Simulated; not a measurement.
Consider the following.

SiO2 (space group Pbcn)

```
SiO2
1.0
    4.04667     0.00000     0.00000
    0.00000     4.99908     0.00000
    0.00000     0.00000     4.46225
Si O
4 8
Direct
  0.50000   0.34770   0.75000
  0.50000   0.65230   0.25000
  0.00000   0.15230   0.25000
  0.00000   0.84770   0.75000
  0.26826   0.61715   0.58041
  0.73174   0.38285   0.41959
  0.23174   0.88285   0.08041
  0.76826   0.11715   0.91959
  0.76826   0.88285   0.41959
  0.23174   0.11715   0.58041
  0.73174   0.61715   0.91959
  0.26826   0.38285   0.08041
```

A phonon eigenvector at Γ is frozen into this cell: atom i moves by Q times the vector below, so Q is the largest atomic displacement, in Å. The cell is held.

```csv
atom,x,y,z
Si1,0.000,-0.244,0.000
Si2,0.000,-0.244,0.000
Si3,0.000,0.244,0.000
Si4,0.000,0.244,0.000
O5,-0.879,-0.428,-0.208
O6,-0.879,-0.428,-0.208
O7,0.879,0.428,-0.208
O8,0.879,0.428,-0.208
O9,-0.879,0.428,0.208
O10,-0.879,0.428,0.208
O11,0.879,-0.428,0.208
O12,0.879,-0.428,0.208
```

Calculation: LDA (plane waves to 420 eV, PAW, scalar-relativistic). k mesh 7×6×6 (Γ-centred), Fermi-Dirac smearing 0.05 eV. E stands for the smeared free energy. SiO2 was relaxed with its symmetry unable to fall. This structure of SiO2 comes from the Materials Project and wasn't matched to a measured cell, so whether it has been observed is unchecked; the measured ambient cells at hand have space group No. 92 or 136 or 152 or 180. The zero of ΔE is the undisplaced structure.

The scan covers Q from -0.180 to 0.180 Å in 13 points.

Question: Is this a single well or a double well?

Answer: A single well with its minimum at or next to zero displacement.

Question: Which space group does the distorted structure have?

Answer: P2_12_12 (No. 18), lowered from Pbcn.

Question: Is the energy the same for equal positive and negative displacements?

Answer: Even: the same for both signs.

Question: What is the energy change at Q = 0.180 Å?

Answer: 1998 meV/cell.

Question: What harmonic wavenumber does the curvature at Q = 0 give?

Answer: 494 cm⁻¹.

(A displaced cell: forces are minus the slopes of the energy, force constants its curvatures, and phonons follow from these.)
